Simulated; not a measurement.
How settings move the G0W0 gap of Sr2SO (ordering on rocksalt)

An ordered 4-atom cell of Sr2SO on the rocksalt lattice (R-3m), relaxed with r2SCAN; one-shot G0W0 without spin-orbit coupling. Spin-unpolarised throughout. Whether this structure exists isn't addressed.

```cif
data_structure
_symmetry_space_group_name_H-M 'P 1'
_symmetry_Int_Tables_number 1
_cell_length_a 6.9089
_cell_length_b 6.9089
_cell_length_c 6.9089
_cell_angle_alpha 33.155
_cell_angle_beta 33.155
_cell_angle_gamma 33.155
_cell_volume 87.80
loop_
_atom_site_label
_atom_site_type_symbol
_atom_site_fract_x
_atom_site_fract_y
_atom_site_fract_z
_atom_site_occupancy
O1 O 0.00000 0.00000 0.00000 1
S1 S 0.50000 0.50000 0.50000 1
Sr1 Sr 0.26082 0.26082 0.26082 1
Sr2 Sr 0.73918 0.73918 0.73918 1
```

Gaps are read over the mesh points alone. G0W0 values are finite-basis, finite-mesh values.

| start | potentials | frequency model | mesh | empty bands | screening cutoff (eV) | Kohn-Sham gap (eV) | G0W0 gap (eV) | rough cost |
| --- | --- | --- | --- | --- | --- | --- | --- | --- |
| PBE | PAW | contour deformation | 4×4×4 | 142 | 80 | 2.42 | 3.73 | 4 core-minutes |
| PBE | PAW | contour deformation | 4×4×4 | 330 | 140 | 2.42 | 3.87 | 13 core-minutes |
| PBE | PAW | contour deformation | 4×4×4 | 606 | 210 | 2.42 | 3.94 | 50 core-minutes |
| HSE06 | PAW | contour deformation | 4×4×4 | 330 | 140 | 3.48 | 4.42 | 25 core-minutes |
| LDA | PAW | contour deformation | 4×4×4 | 330 | 140 | 2.21 | 3.84 | 13 core-minutes |
| r2SCAN | PAW | contour deformation | 4×4×4 | 330 | 140 | 2.84 | 4.14 | 15 core-minutes |
| PBE | PAW | Godby-Needs pole | 4×4×4 | 330 | 140 | 2.42 | 3.86 | 18 core-minutes |

G0W0 moves the gap on the mesh from 2.42 eV (PBE) to 3.94 eV (Γ to F). Renormalisation factors Z lie between 0.72 and 0.82.

Raising bands and cutoff together moves the gap by +0.14 eV (80 to 140 eV), then +0.07 eV (140 to 210 eV); the last step is still large, so the basis limit isn't reached. Starting from HSE06 (3.48 eV against PBE's 2.42 eV) gives 4.42 eV, +0.55 eV from G0W0@PBE at the same screening cutoff. Starting from LDA (2.21 eV against PBE's 2.42 eV) gives 3.84 eV, -0.03 eV from G0W0@PBE at the same screening cutoff. Starting from r2SCAN (2.84 eV against PBE's 2.42 eV) gives 4.14 eV, +0.27 eV from G0W0@PBE at the same screening cutoff. The Godby-Needs plasmon pole differs from contour deformation by -0.01 eV. r2SCAN runs take a wave cutoff of 500 eV.

Hardware used for the timed runs behind this: 2 threads of Intel Xeon at 2.5 GHz (Skylake/Cascade Lake). The hosts were shared with other jobs. The program was a development build.
